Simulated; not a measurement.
**Computed properties of B2O3**

B2O3:
```xyz
10
Lattice="4.3863 0.0000 0.0000 -2.1932 3.7987 0.0000 0.0000 0.0000 6.6688" Properties=species:S:1:pos:R:3 pbc="T T T"
O      3.5556     1.0925     1.6672
B      2.1932     1.2662     1.6672
B      0.0000     0.0000     1.6672
O      1.6624     2.5330     1.6672
O      1.3615     0.1732     1.6672
O     -0.8316     3.6255     5.0016
B      0.0000     0.0000     5.0016
B      0.0000     2.5325     5.0016
O     -0.5308     1.2657     5.0016
O      1.3624     2.7061     5.0016
```

Space group P-62c (No. 190); conventional cell a = b = 4.3863 Å, c = 6.6688 Å, α = β = 90.00°, γ = 120.00°.

Method: PBE+D3(BJ) (plane waves, PAW). Structure relaxed to zero pressure with the same functional. Other levels are named where they apply.

Cell and energy:

```
Property                                                       Value
-----------------------------------------------------  -------------
Volume per atom                                             11.11 Å³
Density                                                   2.08 g/cm³
Formation energy from the elements (no fitted shifts)  -2.31 eV/atom
```

Electronic structure:

```
Item                                                   Value
----------------------------------------  ------------------
Band gap                                  4.84 eV (indirect)
Valence-band maximum                                    at M
Conduction-band minimum                                 at Γ
Smallest direct gap on the standard path             5.14 eV
Electron effective mass                    0.62 along x (mₑ)
```

Mechanics:

```
Property                               Value
----------------------------------  --------
Bulk modulus (Birch–Murnaghan fit)  16.1 GPa
Pressure derivative B′                  10.5
```

The start of the workflow was typed in or built on a structure type; neither database checked (COD, Materials Project) lists it. COD files the formula under space group No. 144, 152. Its standing as an ambient phase is unchecked. The cell was relaxed with PBE+D3(BJ) under the symmetry of its start; whether a distortion lowers the energy is not shown. The references are the lowest solids computed at this level, not always the standard phases (solids in place of the gases).

Potentials: the earlier of the program's two PAW sets.
